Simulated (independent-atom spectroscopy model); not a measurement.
**Ion backscattering of BAsO₄**

Material: BAsO₄, density 3.682 g/cm³ (from a cell in the Crystallography Open Database). Calculated for a thin film: kinematic factor at the mean atomic weight, Rutherford cross section in the laboratory frame with L'Ecuyer screening, area = atoms × cross section. Energy loss, isotope splitting and nuclear resonances are left out, resolution is ideal, and atoms about as light as the ion give no peak.

Conditions: 1 MeV ⁴He ions, scattering angle 120°.

| energy (keV) | assignment | relative intensity | kinematic factor | cross section (b/sr) |
| --- | --- | --- | --- | --- |
| 309 | B | 2.0 | 0.3093 | 0.194 |
| 464 | O | 22.1 | 0.4635 | 0.547 |
| 852 | As | 100.0 | 0.8518 | 9.89 |

Q: How do the shares of the listed intensity compare with the atomic fractions?

A: As: 80.6 % of the intensity, 16.7 % of the atoms; O: 17.8 % of the intensity, 66.7 % of the atoms; B: 1.6 % of the intensity, 16.7 % of the atoms. The Rutherford cross section grows roughly as Z².
